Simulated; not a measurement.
NiTe$_{2}$:
```cif
data_NiTe2
_chemical_formula_sum 'Ni1 Te2'
_space_group_name_H-M_alt 'P 1'
_space_group_IT_number 1
_cell_length_a 3.88514
_cell_length_b 3.88514
_cell_length_c 5.35512
_cell_angle_alpha 90.000
_cell_angle_beta 90.000
_cell_angle_gamma 120.000
loop_
_space_group_symop_operation_xyz
  'x, y, z'
loop_
_atom_site_label
_atom_site_type_symbol
_atom_site_fract_x
_atom_site_fract_y
_atom_site_fract_z
_atom_site_occupancy
Ni1 Ni 0.00000 0.00000 0.00000 1
Te1 Te 0.33333 0.66667 0.24478 1
Te2 Te 0.66667 0.33333 0.75522 1
```

Relaxed with PBE.

Q: Which orbitals make up the states near the Fermi level in DFT-PBE with PAW potentials?

A: Within 0.5 eV of the Fermi level: Te 5p 63 %, Ni 3d 29 %. Projections are on Löwdin-orthogonalised atomic valence shells; empty p or d shells of many metals are not among them.

Q: Tabulate the density of states.

A: States/eV per cell of 3 atoms, in 0.25 eV bins, energy from the Fermi level.

```
E (eV)  total  Te 5p  Ni 3d  Ni 4s
------  -----  -----  -----  -----
-7.85    0.00   0.00   0.00   0.00
-7.60    0.00   0.00   0.00   0.00
-7.35    0.00   0.00   0.00   0.00
-7.10    0.00   0.00   0.00   0.00
-6.85    0.00   0.00   0.00   0.00
-6.60    0.00   0.00   0.00   0.00
-6.35    0.05   0.04   0.00   0.01
-6.10    0.54   0.41   0.03   0.08
-5.85    1.07   0.81   0.07   0.15
-5.60    2.06   1.53   0.12   0.30
-5.35    2.17   1.76   0.17   0.13
-5.10    2.40   1.92   0.25   0.10
-4.85    1.56   1.19   0.19   0.07
-4.60    1.47   1.08   0.21   0.07
-4.35    1.89   1.37   0.30   0.09
-4.10    1.81   1.26   0.37   0.07
-3.85    2.08   1.36   0.55   0.06
-3.60    4.11   2.13   1.78   0.06
-3.35    5.04   2.37   2.49   0.05
-3.10    3.02   1.45   1.43   0.05
-2.85    3.32   1.41   1.76   0.05
-2.60    4.89   1.67   3.03   0.03
-2.35    3.90   1.30   2.48   0.02
-2.10    5.05   0.75   4.14   0.05
-1.85    9.22   0.90   7.99   0.13
-1.60    4.48   1.08   3.23   0.04
-1.35    3.56   1.39   1.99   0.02
-1.10    2.54   1.37   1.01   0.02
-0.85    1.61   1.01   0.49   0.01
-0.60    1.35   0.93   0.33   0.01
-0.35    1.41   0.94   0.38   0.00
-0.10    1.51   0.92   0.48   0.01
0.15     1.85   1.13   0.57   0.03
0.40     1.95   1.25   0.56   0.02
0.65     2.12   1.41   0.57   0.02
0.90     1.87   1.30   0.46   0.02
1.15     2.41   1.74   0.54   0.03
1.40     2.54   1.91   0.52   0.02
1.65     2.37   1.87   0.43   0.01
1.90     0.79   0.65   0.12   0.00
2.15     0.01   0.01   0.00   0.00
2.40     0.00   0.00   0.00   0.00
2.65     0.00   0.00   0.00   0.00
2.90     0.00   0.00   0.00   0.00
3.15     0.02   0.00   0.00   0.01
3.40     0.66   0.13   0.03   0.25
3.65     0.92   0.19   0.03   0.35
3.90     1.13   0.23   0.03   0.40
4.15     1.17   0.24   0.02   0.38
4.40     1.25   0.22   0.02   0.33
4.65     1.43   0.21   0.02   0.31
```

Space group P-3m1 (CdI2 type). The workflow started from an entry of the Crystallography Open Database (COD). Whether it is the stable phase at ambient conditions was not checked. The cell was relaxed with PBE under the symmetry of its start; whether a distortion lowers the energy is not shown. The workflow began spin-polarised and lost its moments. A crystal of weakly bound layers computed without a dispersion correction: the cell and the soft elastic constants depend strongly on that. Spin–orbit coupling is left out wherever it is not named.

Potentials: the later of the program's two PAW sets.
